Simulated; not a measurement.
A run. Input:

Input:
```yaml
crystal:
  lattice:
    - [4.6976400993, 0.0, 0.0]
    - [0.0, 4.6976400993, 0.0]
    - [0.0, 0.0, 3.0929217206]
  atoms:
    - { symbol: Mg, position: [0.5, 0.5, 0.5] }
    - { symbol: Mg, position: [0.0, 0.0, 0.0] }
    - { symbol: F, position: [0.6964264055, 0.6964264055, 0.0] }
    - { symbol: F, position: [0.3035735945, 0.3035735945, 0.0] }
    - { symbol: F, position: [0.8035735945, 0.1964264055, 0.5] }
    - { symbol: F, position: [0.1964264055, 0.8035735945, 0.5] }
kpoints:
  mp_grid: { grid: [6, 6, 9] }
basis: { xc_grid: 2 }
hamiltonian:
  xc: pbe
  pseudopotentials: { kind: paw }
scf:
  occupations: { method: gaussian, width: 0.01 }
relax:
  f_tol: 0.01
  max_steps: 60
  cell: { stress_tol: 0.03 }
output: { eigenvalues: true }
```

Output (shortened):

```
Pseudopotential: Mg, paw, valence charge 10
Pseudopotential: F, paw, valence charge 7
Functional definition: PBE
Crystal: 6 atoms, lattice volume = 68.254 Å³
Basis set: ecut = 420 eV, 1315 PW (Γ), exchange–correlation on 64×64×48 points (8 copies of the dense FFT grid, shifted against one another)
Bands: 30, of which v1, the nominal top of the filled ones, is band 24 counted from 1 (23 counted from 0)
Symmetry: 16 space group operations
Space group: P42/mnm (ITA 136), of the structure as read, at distance tolerance 4.1e-5 Å
k-points: 50 of 324
SCF iter   1: F=—  HF=-7091.110098 eV  |F-HF|=—  |Δ(HF+E_count)|=         —  Δρ=7.02e-4  dr2=2.15e-4  ethr=1.77e-3  ⟨swp⟩=6.2  Hψ=6833  notcnv=0
preconditioner: auto → Resta (q_TF=auto, 2.573 Å⁻¹)
SCF iter   2: F=—  HF=-7091.110221 eV  |F-HF|=—  |Δ(HF+E_count)|=   1.23e-4  Δρ=3.91e-4  dr2=8.64e-5  ethr=4.47e-7  ⟨swp⟩=2.7  Hψ=3370  notcnv=0  defer=90
SCF iter   3: F=—  HF=-7091.110411 eV  |F-HF|=—  |Δ(HF+E_count)|=   1.90e-4  Δρ=1.83e-4  dr2=2.08e-5  ethr=1.80e-7  ⟨swp⟩=2.0  Hψ=2820  notcnv=0  defer=90
SCF iter   4: F=—  HF=-7091.110414 eV  |F-HF|=—  |Δ(HF+E_count)|=   2.37e-6  Δρ=6.06e-5  dr2=1.25e-6  ethr=4.33e-8  ⟨swp⟩=2.0  Hψ=2015  notcnv=0  defer=90
SCF iter   5: F=—  HF=-7091.110414 eV  |F-HF|=—  |Δ(HF+E_count)|=   2.55e-7  Δρ=3.70e-5  dr2=4.45e-7  ethr=2.61e-9  ⟨swp⟩=2.0  Hψ=2541  notcnv=0  defer=90
SCF iter   6: F=-7091.110415 eV  HF=-7091.110415 eV  |F-HF|=1.21e-9  |Δ(HF+E_count)|=   6.30e-7  Δρ=6.09e-6  dr2=1.10e-8  ethr=2.08e-10  ⟨swp⟩=6.2  Hψ=6612  notcnv=0
SCF 1 converged in 6 iterations: F = -7091.110415 eV  dr2 = 1.10e-8
relax step   1: F+E_penalty+E_count = -7091.11041458 eV  Δ(F+E_penalty+E_count) = +0.000e0 eV  max|allowed force component| = 1.579e-4 eV/Å  Δτ_max = 0.0000 Å  P = +0.024 GPa  Ω = 68.254 Å³  (6 SCF iters, dr2 threshold 1.00e-7 eV, accepted)
Crystal: 6 atoms, lattice volume = 68.254 Å³
iter 1 solved again at ethr=6.82e-8 eV; its pass at ethr=3.10e-3 eV (dr2=3.27e-5 eV) is discarded
SCF iter   1: F=—  HF=-7091.110387 eV  |F-HF|=—  |Δ(HF+E_count)|=         —  Δρ=7.60e-6  dr2=1.86e-8  ethr=6.82e-8  ⟨swp⟩=4.0  Hψ=10903  notcnv=0
preconditioner: auto → Resta (q_TF=auto, 2.573 Å⁻¹)
SCF iter   2: F=—  HF=-7091.110415 eV  |F-HF|=—  |Δ(HF+E_count)|=   2.81e-5  Δρ=3.53e-6  dr2=4.52e-9  ethr=3.87e-11  ⟨swp⟩=3.3  Hψ=3456  notcnv=0
SCF iter   3: F=—  HF=-7091.110415 eV  |F-HF|=—  |Δ(HF+E_count)|=   2.83e-9  Δρ=1.58e-6  dr2=9.18e-10  ethr=9.42e-12  ⟨swp⟩=2.0  Hψ=2699  notcnv=0
SCF iter   4: F=—  HF=-7091.110415 eV  |F-HF|=—  |Δ(HF+E_count)|=   2.12e-9  Δρ=6.40e-7  dr2=2.43e-10  ethr=1.91e-12  ⟨swp⟩=2.1  Hψ=2104  notcnv=0
SCF iter   5: F=—  HF=-7091.110415 eV  |F-HF|=—  |Δ(HF+E_count)|=  5.73e-10  Δρ=2.32e-7  dr2=3.04e-11  ethr=1.00e-12  ⟨swp⟩=2.1  Hψ=2043  notcnv=0
SCF iter   6: F=-7091.110415 eV  HF=-7091.110415 eV  |F-HF|=1.82e-12  |Δ(HF+E_count)|=  5.00e-11  Δρ=9.00e-8  dr2=2.57e-12  ethr=1.00e-12  ⟨swp⟩=5.0  Hψ=6102  notcnv=0
SCF 2 converged in 6 iterations: F = -7091.110415 eV  dr2 = 2.57e-12
relax step   2: F+E_penalty+E_count = -7091.11041459 eV  Δ(F+E_penalty+E_count) = -6.377e-9 eV  max|allowed force component| = 1.572e-4 eV/Å  Δτ_max = 0.0000 Å  P = +0.023 GPa  Ω = 68.254 Å³  stress off target by 2.81e-2 GPa  SCF on the basis re-selected at …
basis re-selected at this cell: Δ(F+E_penalty+E_count) = -6.377e-9 eV, ΔP =  0.000 GPa vs the last step
the relaxation is at rest under the 16 symmetry operations that the run kept from its start: a minimum is not shown …
SCF converged after 6 iterations
Free energy (F): -7091.110415 eV
Harris-Foulkes:  -7091.110415 eV  (|F-HF|=1.82e-12)
Internal energy: -7091.110415 eV  (E = F + TS)
E sigma→0 (E₀):  -7091.110415 eV
Fermi energy:    5.432504 eV
--- Per-component energies (eV) ---
  E_band       = -839.033794
  E_kinetic    = 985.200369
  E_local      = -5388.490049  (includes V_loc(G=0)·N_el)
  E_nonlocal   = 483.614703
  E_hartree    = 1944.870120
  E_xc         = -380.243195
  E_vxc        = -487.835826  (∫ρ·V_xc dr)
  E_paw        = -1387.945348  (= ΣΔE_a)
  E_vpaw       = -321.271682  (= ΣTr[D̂ρ^β])
  E_aug_tail   = 0.008442  (compensation charges beyond the density's cutoff)
  E_ewald      = -3348.125457
  E_smearing   =  0.000000  (= −TS)
  E_closure    = 0.000000  (closes the sum)
  Σ components = -7091.110415   (vs F -7091.110415, Δ=0.00e0)
  [band-id]    e_kinetic+e_local+e_nonlocal+2·e_hartree+e_vxc+e_vpaw+e_augmentation_tail = -839.033803   (vs E_band -839.033794, Δ=-9.71e-6)
--- Forces (eV/Å), atoms counted from 1 ---
  atom   1  Mg     0.00000000     0.00000000     0.00000000
  atom   2  Mg     0.00000000     0.00000000     0.00000000
  atom   3  F      0.00015724     0.00015724     0.00000000
  atom   4  F     -0.00015724    -0.00015724     0.00000000
  atom   5  F     -0.00015724     0.00015724     0.00000000
  atom   6  F      0.00015724    -0.00015724     0.00000000
  max |Σ_I F_I| component: 2.17e-19 eV/Å
--- Stress (GPa, compression-positive) ---
        0.028107       0.000000       0.000000
        0.000000       0.028107       0.000000
        0.000000       0.000000       0.014145
  P = ⅓ Tr σ = 0.0235 GPa (0.235 kbar)
--- Band table (eV; the first three rows and the last of 50) ---
  k-point 0: bands = ["-69.0051", "-69.0044", "-35.7808", "-35.7808", "-35.7568", "-35.7568", "-35.7520", "-35.7492", "-18.5623", "-17.8175", "-17.8175", "-17.7632", "-1.8782", "-0.3008", "0.0335", "0.0335", "0.2112", "0.2275", "0.8512", "0.8512", "1.3008", …
  k-point 1: bands = ["-69.0048", "-69.0042", "-35.7796", "-35.7796", "-35.7567", "-35.7567", "-35.7563", "-35.7537", "-18.5209", "-17.8109", "-17.8109", "-17.7675", "-1.8042", "-0.2227", "0.0710", "0.0710", "0.0976", "0.1860", "0.7453", "0.7453", "1.0767", …
  k-point 2: bands = ["-69.0042", "-69.0037", "-35.7767", "-35.7767", "-35.7670", "-35.7649", "-35.7565", "-35.7565", "-18.4066", "-17.7943", "-17.7943", "-17.7873", "-1.5968", "-0.1603", "0.0016", "0.0436", "0.1498", "0.1498", "0.5213", "0.5213", "0.5692", …
  k-point 49: bands = ["-69.0029", "-69.0029", "-35.7866", "-35.7866", "-35.7708", "-35.7708", "-35.7566", "-35.7566", "-17.9640", "-17.9640", "-17.8000", "-17.8000", "-1.5412", "-1.5412", "-0.8029", "-0.8029", "0.6021", "0.6021", "0.6748", "0.6748", …
--- Relaxed structure (1 steps of the walk, 1 accepted, 1 SCFs on fresh bases) ---
  F+E_penalty+E_count = -7091.11041459 eV   max|allowed force component| = 1.572e-4 eV/Å   (the final SCF, on the basis selected at the relaxed cell)
  cell:  # Å, volume = 68.2540 Å³
    - [4.6976400993, 0.0, 0.0]
    - [0.0, 4.6976400993, 0.0]
    - [0.0, 0.0, 3.0929217206]
  atoms:
    - { symbol: Mg, position: [0.5, 0.5, 0.5] }
    - { symbol: Mg, position: [0.0, 0.0, 0.0] }
    - { symbol: F, position: [0.6964264055, 0.6964264055, 0.0] }
    - { symbol: F, position: [0.3035735945, 0.3035735945, 0.0] }
    - { symbol: F, position: [0.8035735945, 0.1964264055, 0.5] }
    - { symbol: F, position: [0.1964264055, 0.8035735945, 0.5] }
```

Cost: around 6 core-seconds (rough) on shared cores.

Space group P4_2/mnm (rutile). Symmetry was held in the PBE relaxation.

Potentials: the later of the program's two PAW sets.

The program is a plane-wave DFT code.
